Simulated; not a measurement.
Q: SnS in space group Cmcm (No. 63; Sn on 4c, S on 4c) is relaxed with the unnamed program at the PBE level (PAW). What lattice parameters of the conventional cell result?

A: a = 4.118 Å, b = 11.836 Å, c = 4.118 Å.

Q: Give the free coordinates with the occupied sites.

A: In one choice of origin and axes:

| atom | site | symmetry | x | y | z |
|---|---|---|---|---|---|
| Sn | 4c | m2m | 0.0000 | 0.1285 | 0.2500 |
| S | 4c | m2m | 0.0000 | 0.3482 | 0.2500 |

Q: Is it a metal or does it have a gap at this level?

A: A gap of 0.37 eV, indirect.

The first step of the workflow began from a Materials Project structure, measured or hypothetical; the Crystallography Open Database files this formula in space group No. 63, but the cells were not matched. It is not the phase usual at ambient conditions (space group No. 62). The PBE relaxation kept the symmetry of its start; whether a distortion lowers the energy is not shown. A crystal of weakly bound layers computed without a dispersion correction: the cell and the soft elastic constants depend strongly on that. Scalar-relativistic: spin–orbit coupling is off unless named, which matters more the heavier the elements.

Potentials: the later of the program's two PAW sets.
